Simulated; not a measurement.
## Property card for two-dimensional C

C:
```
CELL_PARAMETERS angstrom
      3.44452     0.00000     0.00000
      0.00000     3.44452     0.00000
      0.00000     0.00000    26.00000
ATOMIC_POSITIONS crystal
  C  0.80074 0.50000 0.50000
  C  0.19926 0.50000 0.50000
  C  0.50000 0.80074 0.50000
  C  0.50000 0.19926 0.50000
```
The layer is periodic in x and y and isolated along z.

Method: DFT-PBE with PAW potentials. Lattice and atoms are relaxed at this level; other levels are named.

**Structure**

| Property | Result |
|---|---|
| In-plane lattice | a = 3.445 Å |
| Distance between the outermost nuclei | 0.00 Å |

**Electronic structure**

| Property | Value |
|---|---|
| Electronic character | metallic |
| Work function | 4.75 eV |

Space group P4/mmm. The layer was typed in or built on a layer type; whether it exists free-standing was not checked. It is flat by the symmetry kept. The cell was relaxed with PBE under the symmetry of its start; its stability against distortions is not shown here.

Potentials: the later of the program's two PAW sets.
